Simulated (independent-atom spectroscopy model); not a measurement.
## X-ray reflectivity of CaF₂ / Si

Calculated: specular X-ray reflectivity by Parratt recursion with Névot-Croce roughness and Henke factors; no beam divergence or background; θ is the grazing angle of incidence, not 2θ. Photon energy 6930.3 eV; layers from the top.

```tsv
layer	density (g/cm³)	thickness (nm)	roughness of its top (nm)
CaF₂	2.99	10.3	0.47
Si	2.33	substrate	0.95
```

(θ (°), log₁₀ R): (0.100, -0.02), (0.150, -0.03), (0.200, -0.04), (0.250, -0.09), (0.300, -0.59), (0.350, -0.96), (0.400, -1.32), (0.450, -1.69), (0.500, -2.06), (0.550, -2.38), (0.600, -2.57), (0.650, -2.65), (0.700, -2.70), (0.750, -2.77), (0.800, -2.87), (0.850, -3.02), (0.900, -3.20), (0.950, -3.38), (1.000, -3.55), (1.050, -3.67), (1.100, -3.73), (1.150, -3.77), (1.200, -3.81), (1.250, -3.87), (1.300, -3.96), (1.350, -4.07), (1.400, -4.19), (1.450, -4.32), (1.500, -4.42), (1.550, -4.50), (1.600, -4.55), (1.650, -4.60), (1.700, -4.65), (1.750, -4.72), (1.800, -4.80), (1.850, -4.89), (1.900, -4.98), (1.950, -5.07), (2.000, -5.15), (2.050, -5.21), (2.100, -5.28), (2.150, -5.34), (2.200, -5.40), (2.250, -5.47), (2.300, -5.54), (2.350, -5.62), (2.400, -5.70), (2.450, -5.77), (2.500, -5.85), (2.550, -5.91)

The reflectivity stays below one half from 0.3° on. Away from its ends the grid shows no minima deeper than 0.02 in log₁₀ R, and log₁₀ R is -5.9 at 2.55°.
